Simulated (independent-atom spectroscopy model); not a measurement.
Neutron scattering length density of Ti₄Al₂CN

Material: Ti₄Al₂CN, density 4.137 g/cm³ (from a DFT-relaxed cell). Computed from tabulated neutron scattering lengths and cross sections; absorption goes as the wavelength, and magnetic scattering is left out.

Wavelength 4 Å.

```
Scattering length density                                : 0.865 × 10⁻⁶ Å⁻²
Critical q                                               : 0.00659 Å⁻¹
Absorption coefficient                                   : 0.545 cm⁻¹
Incoherent coefficient                                   : 0.110 cm⁻¹
N × coherent cross section (no crystal structure)        : 0.234 cm⁻¹
1/e length, absorption and incoherent                    : 15.3 mm
X-ray scattering length density at Cu Kα (rₑNΣf₁, Henke) : 33.2 × 10⁻⁶ Å⁻²
```
